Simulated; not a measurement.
Simulated powder pattern, Co Kα, λ = 1.79026 Å (kinematic, ideal powder, no thermal factors, no anomalous dispersion; the 30 strongest lines at most, above 1 %, up to 2θ = 90°):

```json
[
 {"2θ (°)": "25.01", "I/Imax (%)": "29"},
 {"2θ (°)": "35.66", "I/Imax (%)": "17"},
 {"2θ (°)": "44.05", "I/Imax (%)": "100"},
 {"2θ (°)": "51.32", "I/Imax (%)": "53"},
 {"2θ (°)": "57.92", "I/Imax (%)": "13"},
 {"2θ (°)": "64.06", "I/Imax (%)": "7.2"},
 {"2θ (°)": "75.53", "I/Imax (%)": "36"},
 {"2θ (°)": "81.02", "I/Imax (%)": "6.3"},
 {"2θ (°)": "86.43", "I/Imax (%)": "3.6"}
]
```

The pattern belongs to a structure relaxed with plane-wave PAW PBEsol.

Problem. Which compound is it?
A) BN, zinc blende
B) Pt, simple cubic
C) AlPt3N, anti-perovskite
D) GaNi3N, anti-perovskite

Solution. C, AlPt3N, anti-perovskite

Problem. Give the lattice parameters.

Solution. a = 4.134 Å.

Space group Pm-3m (anti-perovskite). The start of the workflow was typed in or built on a structure type; neither database checked (COD, Materials Project) lists it. Its standing as an ambient phase is unchecked. The PBEsol relaxation kept the symmetry of its start. At this level the phase is dynamically unstable (imaginary phonons). No spin polarisation was allowed. The volume moved by 18 % from the start of the relaxation. Its formation energy is positive at this level, so the cell may be metastable or incomplete. Scalar-relativistic: spin–orbit coupling is off unless named, which matters more the heavier the elements.

Potentials: the earlier of the program's two PAW sets. The files were generated under PBE; for other functionals the program regenerates the frozen cores, and for LDA and PBEsol the local potential too.
